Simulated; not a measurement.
WC-type ZrBi

The computed numbers are results of PBE, scalar-relativistic (no spin polarisation) in a plane-wave PAW code at 420 eV, Γ-centred 10×10×10 mesh, 0.05 eV Gaussian smearing. The datasets are the program's generated set soft_2.

Space group P-6m2 (No. 187). a = 3.912 Å, b = 3.912 Å, c = 4.011 Å, α = 90.00°, β = 90.00°, γ = 120.00°
```tsv
atom	site	symmetry	x	y	z
Zr	1a	-6m2	0.0000	0.0000	0.0000
Bi	1f	-6m2	0.6667	0.3333	0.5000
```

The start was a prototype's sites filled with these elements. The Crystallography Open Database lists the compound in space group Cmcm, so this is a trial structure.

The cell above was scaled in volume, and shape and atoms were relaxed at each volume within its symmetry. Energies are counted from the cell above.

```csv
V (Å³/atom),ΔE (meV/atom),P (GPa)
25.12,19.6,4.3
25.52,10.3,3.2
26.05,2.4,1.5
26.58,0.0,0.0
27.12,2.5,-1.3
27.65,8.6,-2.3
28.45,24.5,-4.0
29.24,47.9,-5.4
```

Problem. What do the points give for the equilibrium volume, the bulk modulus and its pressure derivative (third-order Birch–Murnaghan)?

Solution. V0 = 26.59 Å³/atom, B0 = 69 GPa, B0′ isn't fixed: the energies give 4.5, and a fit of the pressures differs by over 0.35.

B0·V0 = 69.0 GPa × 26.59 Å³ = 11.46 eV/atom sets the scale: near the minimum ΔE ≈ ½ B0 V0 x², with x = V/V0 − 1, and a pressure of 0.7 GPa squeezes the volume by about 1 %. At the ends of the curve: x = −5.5 % predicts 17.5 meV/atom and the run gives 19.6; x = +10.0 % predicts 56.8 meV/atom and the run gives 47.9. The curve is steeper than the parabola on the compressed side and flatter on the expanded side: the bulk modulus rises with pressure.

For elements this heavy, spin–orbit coupling would shift levels and gaps; it isn't included here. The run is a metal.

Wall times with 2 atoms in the input, where recorded: PBE fixed-volume relaxation (7 runs), 14 to 21 s each; PBE single point, 31 s. They ran on 2 threads of Arm Neoverse V1. Launch command: `dft run input.yaml --threads 2 --pin off --max-ram 2662MiB --backend cpu --events-out ev --progress --plain --runs-dir out`. The times give a sense of scale, and aren't a controlled comparison. The hosts were shared, and the program was a development build.
